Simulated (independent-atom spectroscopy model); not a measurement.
# X-ray reflectivity of CaF₂ / Si

Simulated: specular X-ray reflectivity by Parratt recursion with Névot-Croce roughness and Henke factors; no beam divergence or background; θ is the grazing angle of incidence, not 2θ. Photon energy 8047.8 eV; layers from the top.

```
layer  density (g/cm³)  thickness (nm)  roughness of its top (nm)
 CaF₂             3.07            1.76                       0.59
   Si             2.33       substrate                       0.28
```

(θ (°), log₁₀ R): (0.100, -0.01), (0.150, -0.02), (0.200, -0.05), (0.250, -0.84), (0.300, -1.38), (0.350, -1.74), (0.400, -2.01), (0.450, -2.24), (0.500, -2.43), (0.550, -2.60), (0.600, -2.75), (0.650, -2.89), (0.700, -3.02), (0.750, -3.14), (0.800, -3.26), (0.850, -3.37), (0.900, -3.48), (0.950, -3.58), (1.000, -3.68), (1.050, -3.78), (1.100, -3.88), (1.150, -3.98), (1.200, -4.08), (1.250, -4.18), (1.300, -4.28), (1.350, -4.38), (1.400, -4.48), (1.450, -4.59), (1.500, -4.69), (1.550, -4.80), (1.600, -4.91), (1.650, -5.02), (1.700, -5.14), (1.750, -5.26), (1.800, -5.39), (1.850, -5.52), (1.900, -5.65), (1.950, -5.79), (2.000, -5.94), (2.050, -6.10), (2.100, -6.27), (2.150, -6.45), (2.200, -6.65), (2.250, -6.87), (2.300, -7.12), (2.350, -7.40), (2.400, -7.73), (2.450, -8.09), (2.500, -8.33), (2.550, -8.25)

The reflectivity stays below one half from 0.25° on. Away from its ends the grid shows 1 minimum deeper than 0.02 in log₁₀ R, and log₁₀ R is -8.3 at 2.55°.
